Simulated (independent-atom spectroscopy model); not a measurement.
X-ray reflectivity of In / Si

Simulated: specular X-ray reflectivity by Parratt recursion with Névot-Croce roughness and Henke factors; no beam divergence or background; θ is the grazing angle of incidence, not 2θ. Photon energy 6930.3 eV; layers from the top.

| layer | density (g/cm³) | thickness (nm) | roughness of its top (nm) |
| --- | --- | --- | --- |
| In | 6.84 | 21.8 | 0.73 |
| Si | 2.33 | substrate | 0.53 |

(θ (°), log₁₀ R): (0.100, -0.03), (0.150, -0.05), (0.200, -0.07), (0.250, -0.09), (0.300, -0.13), (0.350, -0.19), (0.400, -0.35), (0.450, -0.92), (0.500, -1.19), (0.550, -1.26), (0.600, -1.91), (0.650, -2.09), (0.700, -1.83), (0.750, -2.07), (0.800, -2.84), (0.850, -2.72), (0.900, -2.41), (0.950, -2.58), (1.000, -3.28), (1.050, -3.49), (1.100, -2.97), (1.150, -2.98), (1.200, -3.47), (1.250, -4.48), (1.300, -3.59), (1.350, -3.40), (1.400, -3.65), (1.450, -4.59), (1.500, -4.45), (1.550, -3.89), (1.600, -3.91), (1.650, -4.41), (1.700, -6.35), (1.750, -4.55), (1.800, -4.29), (1.850, -4.50), (1.900, -5.36), (1.950, -5.58), (2.000, -4.81), (2.050, -4.76)

The reflectivity stays below one half from 0.4° on. Away from its ends the grid shows 7 minima deeper than 0.02 in log₁₀ R, and log₁₀ R is -4.8 at 2.05°.
